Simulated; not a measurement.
TiO$_{2}$ (anatase)

```
TiO2
1.0
   -1.88485     1.88485     4.77607
    1.88485    -1.88485     4.77607
    1.88485     1.88485    -4.77607
Ti O
2 4
Cartesian
  0.00000   1.88485   2.38804
  0.00000   0.00000   0.00000
  0.00000   1.88485   4.37031
  0.00000   0.00000   7.56987
  0.00000   1.88485   0.40577
  0.00000   0.00000   1.98227
```

The volume is varied about the relaxed value V₀ at fixed cell shape. The atoms relax within the cell's symmetry.

These are PBEsol (plane waves to 420 eV, PAW, scalar-relativistic) values and carry that method's errors. k mesh 12×12×12 (Γ-centred), Fermi-Dirac smearing 0.05 eV. Compression counts positive. The relaxation of TiO2 began in C2/c and ended in this group. TiO2 is run without spin polarisation. TiO2 was relaxed with its symmetry unable to fall.

At one point of the scan the stress tensor (GPa) is:

```
    7.2      0.0      0.0
    0.0      7.2      0.0
    0.0      0.0      5.3
```

Question: Which point is it?
A) V/V₀ = 0.955
B) V/V₀ = 0.940
C) V/V₀ = 0.970
D) V/V₀ = 0.985

Answer: C, V/V₀ = 0.970

(Under strain, the slope of the energy per volume gives the stress and its curvature an elastic modulus.)
